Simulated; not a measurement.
Q: Each is relaxed and computed with PBE (plane waves, PAW). Which is the only metal?
A) VGe, NiAs type
B) BeS, NiAs type
C) GeS2, R-3m (Ge on 3a, S on 6c)
D) GeS, wurtzite

A: A, VGe, NiAs type. VGe: metal; GeS2: gap 0.67 eV (indirect); BeS: gap 1.44 eV (indirect); GeS: gap 1.00 eV (indirect). Constructed cells (a structure type filled with these elements, in neither database checked): VGe, NiAs type; GeS2, R-3m (Ge on 3a, S on 6c); BeS, NiAs type; GeS, wurtzite. Began spin-polarised and lost the moments: VGe, NiAs type. Weakly bound layers, chains or molecules computed without a dispersion correction, so cells and soft constants are ill determined: GeS2, R-3m (Ge on 3a, S on 6c). Unstable at this level: BeS, NiAs type. All cells were relaxed under the symmetry of their starts (and spin orders); stability against distortions was not tested throughout. Spin–orbit coupling is left out wherever it is not named.

Potentials: the later of the program's two PAW sets.
